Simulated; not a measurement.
Hf2S (space group P6_3/mmc)

```
CELL_PARAMETERS angstrom
      3.34533     0.00000     0.00000
     -1.67266     2.89714     0.00000
      0.00000     0.00000    11.67115
ATOMIC_POSITIONS crystal
  Hf 0.66667 0.33333 0.89876
  Hf 0.33333 0.66667 0.10124
  Hf 0.33333 0.66667 0.39876
  Hf 0.66667 0.33333 0.60124
  S  0.00000 0.00000 0.75000
  S  0.00000 0.00000 0.25000
```

Equation-of-state scan: isotropic scaling of the cell above, V₀ being its volume. The atoms relax within the cell's symmetry.

Calculation: PBEsol (plane waves to 420 eV, PAW, scalar-relativistic). k mesh 16×16×4 (Γ-centred), Fermi-Dirac smearing 0.05 eV. Compression counts positive. Hf2S is run without spin polarisation. Hf2S was relaxed with its symmetry unable to fall. Spin-orbit coupling is left out, though Hf is heavy. This structure of Hf2S comes from the Materials Project and wasn't matched to a measured cell, so whether it has been observed is unchecked.

At one point of the scan the stress tensor (GPa) is:

```
  -11.1      0.0      0.0
    0.0    -11.1      0.0
    0.0      0.0    -13.3
```

Question: Which point is it?
A) V/V₀ = 1.053
B) V/V₀ = 1.107
C) V/V₀ = 1.133
D) V/V₀ = 1.160

Answer: B, V/V₀ = 1.107

(Under strain, the slope of the energy per volume gives the stress and its curvature an elastic modulus.)
